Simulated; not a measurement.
Zr$_{2}$CF$_{2}$:
```yaml
crystal:
  lattice:
    - [3.30314, 0.00000, 0.00000]
    - [-1.65157, 2.86061, 0.00000]
    - [0.00000, 0.00000, 37.00000]
  atoms:
    - { symbol: F, position: [0.33333, 0.66667, 0.43071] }
    - { symbol: Zr, position: [0.66667, 0.33333, 0.46673] }
    - { symbol: C, position: [0.00000, 0.00000, 0.50000] }
    - { symbol: Zr, position: [0.33333, 0.66667, 0.53327] }
    - { symbol: F, position: [0.66667, 0.33333, 0.56929] }
```
Free-standing layer in the xy plane with vacuum along z and no interaction between images.

Relaxed with PBE.

Task: Decompose the optical modes at Γ and say which are infrared and Raman allowed.

Result: Point group -3m: 2A1g + 2A2u + 2Eg + 2Eu. Infrared: A2u, Eu. Raman: A1g, Eg.

Task: Assign frequencies (DFPT, plane-wave PAW PBE).

Result: Eg 161, Eg 217, Eu 228, A1g 232, A2u 396, A1g 416, A2u 584, Eu 630 cm⁻¹.

Space group P-3m1 (M2XT2 MXene (fcc sites)-type). The layer was typed in or built on a layer type; whether it exists free-standing was not checked. The PBE relaxation kept the symmetry of its start; its stability against distortions is not shown here. The run is not spin-polarised. As this level gives no gap, phonon frequencies hold no LO–TO term and depend on the k-mesh and smearing (Fermi–Dirac, 0.1 eV here).

Potentials: the later of the program's two PAW sets.
